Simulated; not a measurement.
SiW (rock salt), relaxed and computed with several functionals (plane waves, PAW). Much of their spread follows the volume that each gives.

```
functional  V (Å³/atom)  B₀ by P(V) fit (GPa)
----------  -----------  --------------------
r²SCAN            15.61                   199
PBE               15.87                   188
PBEsol            15.44                   201
LDA               15.15                     ?
```

### Question
Fit a straight line to ln B₀ against ln V and predict the withheld value.

### Answer
Least squares on the 3 shown rows: ln B₀ = -2.51 × ln V + (12.180), with a scatter of 1 %. For LDA this gives 212. The run itself gave 208, slightly below the line. LDA's volume lies outside the fitted range, and three points fix the slope only loosely, so a miss of this size doesn't show that LDA departs from the trend.

Constructed cells (a structure type filled with these elements, in neither database checked): SiW, rock salt. Unstable at this level: SiW, rock salt with PBEsol; SiW, rock salt with LDA. All cells were relaxed under the symmetry of their starts (and spin orders); stability against distortions was not tested throughout. Rows with no word on spin ran without spin polarisation. Scalar-relativistic: spin–orbit coupling is off unless named, which matters more the heavier the elements.

Potentials: the later of the program's two PAW sets.

The program is a plane-wave DFT code.
